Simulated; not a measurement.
# Screening candidate structures of Na₃TaO₄

Computed with DFT PBE, scalar-relativistic, plane waves, PAW. Each cell gets a short relaxation within its symmetry: 420 eV, a coarse mesh through Γ, smearing of 0.15 eV, at most 16 steps to 0.08 eV/Å and 0.8 GPa. No spin polarisation. Energies are free energies per atom, good to about 0.1 eV/atom between metallic cells, end volumes are rough, and groups of ends are read at 0.1 Å.

The candidates are structure types from databases with the species swapped, cells proposed by chemical analogy and random cells on Wyckoff sites, with guessed sizes.

| # | made from | sites | V start (Å³/atom) |
| --- | --- | --- | --- |
| 1 | random sites (Pm-3m) | Na 3c; Ta 1b; O 1a, 3d | 13.7 |
| 2 | random sites (P4mm) | Na 2c, 1b; Ta 1a; O 4e | 15.4 |
| 3 | Sr3CaS4 cell (Cmmm) | Na 4f, 2b; Ta 2a; O 4i, 4h | 14.5 |
| 4 | Li3TaO4 cell (I4/mmm) | Na 2b, 4d; Ta 2a; O 4c, 4e | 12.3 |
| 5 | TlIn3Se4 cell (I422) | Na 4c, 2b; Ta 2a; O 8j | 15.3 |
| 6 | Cs3LiCl4 cell (Amm2) | Na 4c, 2b; Ta 2a; O 2b, 4c, 2a | 14.6 |
| 7 | NbCu3Te4 cell (P-43m) | Na 3d; Ta 1a; O 4e | 15.8 |
| 8 | random sites (Cmmm) | Na 4e, 2a; Ta 2c; O 8q | 15.6 |
| 9 | random sites (C2/m) | Na 4h, 2a; Ta 2b; O 4f, 4i | 13.9 |
| 10 | random sites (P6/mmm) | Na 1a, 2c; Ta 1b; O 4h | 14.5 |
| 11 | Na3SbSe4 cell (I-43m) | Na 6b; Ta 2a; O 8c | 14.7 |
| 12 | CaCd3O4 cell (P4/mmm) | Na 2h, 1b; Ta 1a; O 2g, 1c, 1d | 11.6 |
| 13 | EuGa4Au3 cell (P4/mmm) | Na 2h, 1a; Ta 1b; O 4i | 14.0 |
| 14 | random sites (Pm-3m) | Na 3c; Ta 1a; O 3d, 1b | 17.7 |
| 15 | random sites (P4mm) | Na 2c, 1a; Ta 1b; O 2c, 2c | 16.1 |
| 16 | random sites (P4/mmm) | Na 2h, 1d; Ta 1c; O 1b, 2f, 1a | 17.1 |
| 17 | random sites (Immm) | Na 4i, 2d; Ta 2a; O 8k | 16.8 |
| 18 | MnNi3O4 cell (Pmmm) | Na 2t, 1c; Ta 1a; O 1g, 2s, 1e | 14.3 |
| 19 | In3GaN4 cell (P3m1) | Na 1a, 1b, 1b; Ta 1a; O 1a, 1a, 1b, 1b | 12.6 |
| 20 | proposed by analogy (I4/mmm) | Na 2b, 4d; Ta 2a; O 4e, 4c | 13.6 |
| 21 | random sites (P4/mmm) | Na 2g, 1a; Ta 1b; O 4j | 17.2 |
| 22 | random sites (I4/mmm) | Na 4e, 2a; Ta 2b; O 8g | 16.8 |
| 23 | random sites (R-3m) | Na 9d; Ta 3a; O 9e, 3b | 17.7 |
| 24 | proposed by analogy (P2/c) | Na 2e, 2f, 2f; Ta 2e; O 4g, 4g | 13.6 |
| 25 | random sites (Immm) | Na 4j, 2c; Ta 2a; O 8k | 16.9 |
| 26 | random sites (Im-3m) | Na 6b; Ta 2a; O 8c | 14.8 |
| 27 | TiCu3O4 cell (P2/m) | Na 1a, 1e, 1g; Ta 1f; O 2n, 2m | 15.2 |
| 28 | random sites (C2/m) | Na 4e, 2c; Ta 2d; O 4f, 2a, 2b | 13.7 |
| 29 | random sites (Pm-3m) | Na 3d; Ta 1b; O 1a, 3c | 15.0 |
| 30 | random sites (Pm-3m) | Na 3d; Ta 1a; O 3c, 1b | 16.3 |
| 31 | proposed by analogy (Cmmm) | Na 4f, 2b; Ta 2a; O 4i, 4h | 13.6 |
| 32 | random sites (P-6m2) | Na 2i, 1a; Ta 1f; O 2g, 2h | 16.0 |

Task: Rank the ends, and say which starts fall together.

Result: The lowest end has space group P2/c (No. 13) and 12.6 Å³/atom; only candidate 24 reaches it. The lowest start before relaxing, candidate 31, ends close behind. 1 other end lies within 0.1 eV/atom of it, so the top isn't resolved yet.

```csv
#,E start (eV/atom),E end (eV/atom),end group,V end (Å³/atom),finished,same end as
24,0.57,0.00,P2/c,12.6,yes,-
31,0.20,0.10,Cmmm,12.5,yes,-
3,0.75,0.10,Cmmm,12.4,yes,31
11,0.38,0.16,I-43m,14.2,yes,-
4,0.37,0.17,I4/mmm,12.6,yes,-
20,0.26,0.17,I4/mmm,12.6,yes,4
7,1.65,0.22,P-43m,27.3,yes,-
9,3.30,0.27,C2/m,11.6,stopped early,-
18,1.10,0.30,Pmmm,13.0,yes,-
27,0.58,0.33,P2/m,15.4,yes,-
6,0.76,0.42,Amm2,17.0,yes,-
12,0.98,0.49,P4/mmm,12.6,yes,-
19,1.36,0.55,P-6m2,15.0,yes,-
8,2.37,0.61,Cmmm,14.2,stopped early,-
22,2.52,0.73,I4/mmm,10.4,yes,-
29,1.17,0.75,Pm-3m,10.7,yes,-
14,1.55,0.75,Pm-3m,10.6,yes,29
28,2.15,0.75,Pm-3m,10.6,yes,29
2,3.06,0.81,P4mm,16.9,stopped early,-
13,2.85,0.84,P4/mmm,11.6,yes,-
26,1.61,1.04,Im-3m,9.7,yes,-
5,2.04,1.04,Im-3m,9.8,yes,26
32,4.04,1.28,P-6m2,11.9,stopped early,-
25,1.91,1.30,I4/mmm,11.0,yes,-
15,4.19,1.39,P4mm,15.3,stopped early,-
16,2.48,2.02,P4/mmm,23.1,yes,-
17,3.01,2.07,Immm,12.2,yes,-
23,3.82,2.23,R-3m,10.9,stopped early,-
10,2.75,2.58,P6/mmm,11.5,yes,-
21,6.04,3.56,P4/mmm,30.4,yes,-
1,3.90,3.84,Pm-3m,16.6,yes,-
30,3.84,3.84,Pm-3m,16.6,yes,1
```

Energies count from the lowest end; groups are read at 0.1 Å. Cells stopped early, at the step cap or the time limit, are upper bounds. Ends are matched loosely, so a merged end can be a slightly distorted copy, and ends listed apart can be strained forms of one structure.

Spin–orbit coupling, which can matter for Ta, is left out. The runs shown took about 11 CPU minutes on Intel(R) Xeon(R) 6975P-C (Granite Rapids), a shared host. Some types were kept out of the candidates beforehand, so the set may lack a known form.
